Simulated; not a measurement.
A relaxation computed with an electronic-structure code, from input to last step.

```yaml
crystal:
  lattice:
    - [-2.2680701293, 2.2680701293, 5.950877072]
    - [2.2680701293, -2.2680701293, 5.950877072]
    - [2.2680701293, 2.2680701293, -5.950877072]
  atoms:
    - { symbol: Ca, position: [0.25, 0.75, 0.5] }
    - { symbol: Ca, position: [0.75, 0.25, 0.5] }
    - { symbol: Pb, position: [0.0, 0.0, 0.0] }
    - { symbol: Au, position: [0.626, 0.626, 0.0] }
    - { symbol: Au, position: [0.374, 0.374, 0.0] }
basis:
  ecutwfc: 420
kpoints:
  mp_grid: { grid: [6, 6, 6] }
hamiltonian:
  xc: pbe
scf:
  occupations: { method: gaussian, width: 0.1 }
  lower_state_search: "off"
output:
  forces: true
  stress: true
  eigenvalues: true
relax:
  adjacent_minimum: "off"
  f_tol: 0.04
  max_steps: 70
  cell: { stress_tol: 0.4 }
```

```bash
dft run input.yaml --threads 1 --pin off --max-ram 2560MiB --backend cpu --events-out ev --progress --plain --runs-dir out
```

These are results of an electronic-structure code, DFT PBE, scalar-relativistic, plane waves, PAW, not measurements.

Of 6 frames 6 are shown, positions in Å and forces in eV/Å; the SCF threshold varies from step to step. Steps run on the plane waves of an earlier cell, with a Pulay correction in the pressure. The basis is chosen afresh for the last frame, the zero of the energies, and at times for earlier ones too; energy and pressure step there, also at an unchanged geometry.

```xyz
5
Lattice="-2.2681 2.2681 5.9509 2.2681 -2.2681 5.9509 2.2681 2.2681 -5.9509" Properties=species:S:1:pos:R:3:forces:R:3 pbc="T T T" step=1 free_energy_over_end_meV_per_atom=239.81 pressure_GPa=10.75
Ca    2.2681    0.0000    2.9754    0.0000    0.0000    0.0000
Ca    0.0000    2.2681    2.9754    0.0000    0.0000    0.0000
Pb    0.0000    0.0000    0.0000    0.0000    0.0000    0.0000
Au    0.0000    0.0000    7.4505    0.0000    0.0000   -2.6036
Au    0.0000    0.0000    4.4513    0.0000    0.0000    2.6036
5
Lattice="-2.3425 2.3425 5.9972 2.3425 -2.3425 5.9972 2.3425 2.3425 -5.9972" Properties=species:S:1:pos:R:3:forces:R:3 pbc="T T T" step=2 free_energy_over_end_meV_per_atom=43.49 pressure_GPa=3.63
Ca    2.3425    0.0000    2.9986    0.0000    0.0000    0.0000
Ca    0.0000    2.3425    2.9986    0.0000    0.0000    0.0000
Pb    0.0000    0.0000    0.0000    0.0000    0.0000    0.0000
Au    0.0000    0.0000    7.3117    0.0000    0.0000    0.0879
Au    0.0000    0.0000    4.6827    0.0000    0.0000   -0.0879
5
Lattice="-2.4319 2.4319 5.9250 2.4319 -2.4319 5.9250 2.4319 2.4319 -5.9250" Properties=species:S:1:pos:R:3:forces:R:3 pbc="T T T" step=3 free_energy_over_end_meV_per_atom=8.69 pressure_GPa=0.86
Ca    2.4319    0.0000    2.9625    0.0000    0.0000    0.0000
Ca    0.0000    2.4319    2.9625    0.0000    0.0000    0.0000
Pb    0.0000    0.0000    0.0000    0.0000    0.0000    0.0000
Au    0.0000    0.0000    7.2731    0.0000    0.0000   -0.2115
Au    0.0000    0.0000    4.5770    0.0000    0.0000    0.2115
5
Lattice="-2.4912 2.4912 5.8005 2.4912 -2.4912 5.8005 2.4912 2.4912 -5.8005" Properties=species:S:1:pos:R:3:forces:R:3 pbc="T T T" step=4 free_energy_over_end_meV_per_atom=1.71 pressure_GPa=-0.09
Ca    2.4912    0.0000    2.9003    0.0000    0.0000    0.0000
Ca    0.0000    2.4912    2.9003    0.0000    0.0000    0.0000
Pb    0.0000    0.0000    0.0000    0.0000    0.0000    0.0000
Au    0.0000    0.0000    7.1242    0.0000    0.0000    0.1357
Au    0.0000    0.0000    4.4768    0.0000    0.0000   -0.1357
5
Lattice="-2.4984 2.4984 5.7745 2.4984 -2.4984 5.7745 2.4984 2.4984 -5.7745" Properties=species:S:1:pos:R:3:forces:R:3 pbc="T T T" step=5 free_energy_over_end_meV_per_atom=1.26 pressure_GPa=-0.13
Ca    2.4984    0.0000    2.8873    0.0000    0.0000    0.0000
Ca    0.0000    2.4984    2.8873    0.0000    0.0000    0.0000
Pb    0.0000    0.0000    0.0000    0.0000    0.0000    0.0000
Au    0.0000    0.0000    7.1052    0.0000    0.0000    0.0158
Au    0.0000    0.0000    4.4439    0.0000    0.0000   -0.0158
5
Lattice="-2.4984 2.4984 5.7745 2.4984 -2.4984 5.7745 2.4984 2.4984 -5.7745" Properties=species:S:1:pos:R:3:forces:R:3 pbc="T T T" step=6 free_energy_over_end_meV_per_atom=0.00 pressure_GPa=-0.04
Ca    2.4984    0.0000    2.8873    0.0000    0.0000    0.0000
Ca    0.0000    2.4984    2.8873    0.0000    0.0000    0.0000
Pb    0.0000    0.0000    0.0000    0.0000    0.0000    0.0000
Au    0.0000    0.0000    7.1052    0.0000    0.0000    0.0152
Au    0.0000    0.0000    4.4439    0.0000    0.0000   -0.0152
```

The start puts this composition into another compound's structure type, which needn't suit it. At the end the space group is I4/mmm (tolerance 0.05 Å).

The run took 63 s on 1 thread of Arm Neoverse V1 (shared host), peak memory 0.48 GiB.

The k mesh is coarse. Spin–orbit coupling is left out, which can shift energies with elements as heavy as these.